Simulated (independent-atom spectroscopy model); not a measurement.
## X-ray reflectivity of In / Si

Model calculation of the specular X-ray reflectivity by Parratt recursion with Névot-Croce roughness and Henke factors; no beam divergence or background; θ is the grazing angle of incidence, not 2θ. Photon energy 8047.8 eV; layers from the top.

```
layer  density (g/cm³)  thickness (nm)  roughness of its top (nm)
   In             7.14            1.67                       0.56
   Si             2.33       substrate                       0.56
```

| θ (°) | log₁₀ R |
| --- | --- |
| 0.1 | -0.03 |
| 0.15 | -0.05 |
| 0.2 | -0.08 |
| 0.25 | -0.72 |
| 0.3 | -1.11 |
| 0.35 | -1.35 |
| 0.4 | -1.54 |
| 0.45 | -1.70 |
| 0.5 | -1.83 |
| 0.55 | -1.96 |
| 0.6 | -2.07 |
| 0.65 | -2.18 |
| 0.7 | -2.28 |
| 0.75 | -2.38 |
| 0.8 | -2.48 |
| 0.85 | -2.58 |
| 0.9 | -2.67 |
| 0.95 | -2.76 |
| 1 | -2.86 |
| 1.05 | -2.95 |
| 1.1 | -3.05 |
| 1.15 | -3.14 |
| 1.2 | -3.24 |
| 1.25 | -3.34 |
| 1.3 | -3.44 |
| 1.35 | -3.54 |
| 1.4 | -3.64 |
| 1.45 | -3.74 |
| 1.5 | -3.85 |
| 1.55 | -3.96 |
| 1.6 | -4.07 |
| 1.65 | -4.19 |
| 1.7 | -4.30 |
| 1.75 | -4.42 |
| 1.8 | -4.55 |
| 1.85 | -4.68 |
| 1.9 | -4.81 |
| 1.95 | -4.94 |
| 2 | -5.08 |
| 2.05 | -5.23 |

The reflectivity stays below one half from 0.25° on. Away from its ends the grid shows no minima deeper than 0.02 in log₁₀ R, and log₁₀ R is -5.2 at 2.05°.
